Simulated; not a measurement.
# GdIn in the CsCl-type structure

Level of theory: DFT, PBE+U (U_eff = 6 eV on Gd 4f), scalar-relativistic, collinear spin; plane waves to 420 eV with PAW datasets, 8×8×8 k-mesh, Gaussian smearing of 0.05 eV; PAW files: the program's generated set soft_2.

```xyz
2
Lattice="3.8145 0.0000 0.0000 0.0000 3.8145 0.0000 0.0000 0.0000 3.8145" Properties=species:S:1:pos:R:3 pbc="T T T"
Gd    0.0000    0.0000    0.0000
In    1.9072    1.9072    1.9072
```

The database's entry of this formula in the relaxed cell's space group, P4/mmm, has axes of 3.830 × 3.830 × 3.640 Å and 26.70 Å³/atom (1982), the relaxed one 3.570 × 3.570 × 4.320 Å and 27.53.

The geometry is fixed. Moments are started on Gd in several ways. q is the propagation vector of an order in a doubled cell, in units of this cell's reciprocal vectors; doubled cells take an equivalent mesh or are counted from a ferromagnetic run in the same cell, unless said otherwise. Energies count from the first row, the state in which the cell was relaxed.

The starts:
- ferromagnetic
- no spin polarisation
- antiparallel, q = (0, 0, 1/2)
- antiparallel, q = (0, 1/2, 1/2)
- antiparallel, q = (1/2, 1/2, 1/2)

Q: Which start ends lowest?

A: Lowest: antiparallel, q = (0, 0, 1/2).

```csv
start,largest typed moment (μB),ΔE (meV/atom),gap on the mesh (eV),P (GPa),final spin moments (μB)
ferromagnetic,7.97*,0.0,metal,0.0,Gd 7.23
no spin polarisation,0.00,4109.7,metal,4.3,none
"antiparallel, q = (0, 0, 1/2)",7.00*,-17.0,metal,-0.2,"Gd 7.31, -7.31"
"antiparallel, q = (0, 1/2, 1/2)",7.00*,-4.2,metal,-0.2,"Gd 7.25, -7.25"
"antiparallel, q = (1/2, 1/2, 1/2)",7.00*,5.0,metal,-0.3,"Gd 7.18, -7.18"
```

A star marks runs that didn't start from the typed moments alone: they went on from the state of an earlier run.

The program warned that a state may lie lower still than the lowest row, perhaps of another order.

The program noted a lower state or an instability beside: antiparallel, q = (0, 1/2, 1/2); antiparallel, q = (1/2, 1/2, 1/2). The lower rows of the table may be what it saw.

The row without spin polarisation prices the pairing of the open shell's electrons, in one of several fillings that the shell can take under U, not a magnetic ordering energy.

Only orders that fit these small cells were tried, so the real crystal's order may be another.

No spin–orbit coupling, a notable omission for heavy elements. Site moments are of spin, integrated over atomic spheres.

Cost: 7 of the runs behind this (inputs of 2 to 4 atoms) needed 9.4 s to 3.1 min of wall time each (median 30 s), on 2 threads (processor not recorded). Launch command: `dft run input.yaml --threads 2 --pin off --max-ram 2662MiB --backend cpu --events-out ev --progress --plain --runs-dir out`. The program was a development build.
